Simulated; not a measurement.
**How far is this Al3Ag4 from the hull?**

Theory: DFT PBE, scalar-relativistic, plane waves, PAW. All cells share a 420 eV cutoff and Γ-centred k meshes spaced at most about 0.3 Å⁻¹ (about 0.25 or finer for metals, 2π included). No spin polarisation.

Formation energies are uncorrected and refer to the elements' standard structures at the same level.

All energies are static (0 K, no zero-point motion).

The competitors are the elements and 4 reference phases of this chemical system (from databases or known types: Al3Ag, AlAg, AlAg2, AlAg3), relaxed at the same level; other known phases may be missing.

The candidate was reached from: random cell.

```
Al Ag
1.0
     5.32894    0.00000    0.00000
    -2.66447    4.61500    0.00000
     0.00000    0.00000    5.23145
Al Ag
3 4
Direct
  0.00000 0.50000 0.00000
  0.50000 0.50000 0.00000
  0.50000 0.00000 0.00000
  0.66667 0.33333 0.50000
  0.33333 0.66667 0.50000
  0.00000 0.00000 0.50000
  0.00000 0.00000 0.00000
```

Question: Is it stable, and against what?

Answer: Not stable. Its formation energy is 0.151 eV/atom. The lowest competing mixture at this composition is this:

```
phase    space group             source  share of atoms  ΔE_f (eV/atom)
   Al              -            element          0.1429           0.000
AlAg2  Cmcm (No. 63)  Materials Project          0.8571          -0.083
```

The mixture lies at -0.071 eV/atom, and the candidate lies 0.22 eV/atom above it. The candidate matches no cell in the subsets of the Crystallography Open Database and the Materials Project at hand. The margin is far too high for a likely synthesis.
